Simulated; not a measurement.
# GaAs, first-principles data

GaAs:
```xyz
4
Lattice="3.9480 0.0000 0.0000 -1.9740 3.4191 0.0000 0.0000 0.0000 6.5103" Properties=species:S:1:pos:R:3 pbc="T T T"
Ga     0.0000     2.2794     0.0004
Ga     1.9740     1.1397     3.2556
As     0.0000     2.2794     2.4345
As     1.9740     1.1397     5.6896
```

Space group P6_3mc (No. 186), wurtzite; conventional cell a = 3.948 Å, b = 3.948 Å, c = 6.510 Å, α = 90.00°, β = 90.00°, γ = 120.00°.

Method: LDA in a plane-wave PAW code. Geometry: relaxed at this level of theory. Other levels are named where they apply.

Cell and energy:

```json
{
 "volume_per_atom": "21.97 Å³",
 "density": "5.47 g/cm³",
 "Formation energy from the elements (no fitted shifts)": "-0.31 eV/atom"
}
```

Electronic structure:

```json
{
 "band_gap": "0.50 eV (direct)",
 "valence_band_maximum": "at Γ",
 "conduction_band_minimum": "at Γ",
 "electron_effective_mass": "0.033 mₑ (isotropic)",
 "Hole effective mass, band 1 of 2 at the edge": "0.84 along x, 0.79 along z (mₑ)",
 "Hole effective mass, band 2 of 2 at the edge": "0.031 along x, 0.79 along z (mₑ)"
}
```

Mechanics:

```json
{
  "Bulk modulus (Birch–Murnaghan fit)": "73.8 GPa",
  "Pressure derivative B′": "4.8",
  "Elastic constants (relaxed ions, GPa)": "C11 = 141, C12 = 48.2, C13 = 31.2, C33 = 165, C44 = 36.6",
  "mechanical_stability": "stable (all eigenvalues of C positive)",
  "hill_bulk_and_shear_moduli": "74.3 and 45.3 GPa",
  "Young's modulus": "113 GPa",
  "Poisson's ratio": "0.25",
  "debye_temperature_from_the_elastic_constants": "340 K",
  "Piezoelectric stress constants (proper, relaxed ions, C/m²)": "e15 = e24 = 0.07, e31 = e32 = 0.06, e33 = -0.29"
}
```

Phonons:

```json
{
  "Highest zone-centre frequency (without LO–TO term)": "33.4 meV",
  "zone_centre_stability": "no imaginary mode at Γ",
  "dynamical_stability_on_the_path": "stable (no imaginary branch)",
  "zero_point_energy": "33.6 meV/atom",
  "Vibrational entropy at 300 K": "32.8 J/(K·mol of atoms)"
}
```

The first step of the workflow began from a Materials Project structure, measured or hypothetical; the Crystallography Open Database copy checked does not list it. It is not the phase usual at ambient conditions (space group No. 216). Symmetry was held in the LDA relaxation. Signs of piezoelectric constants follow the polarity of the cell as given. The references are the lowest solids computed at this level, not always the standard phases. Spin–orbit coupling is left out wherever it is not named.

Potentials: the earlier of the program's two PAW sets. The files were generated under PBE; for other functionals the program regenerates the frozen cores, and for LDA and PBEsol the local potential too.
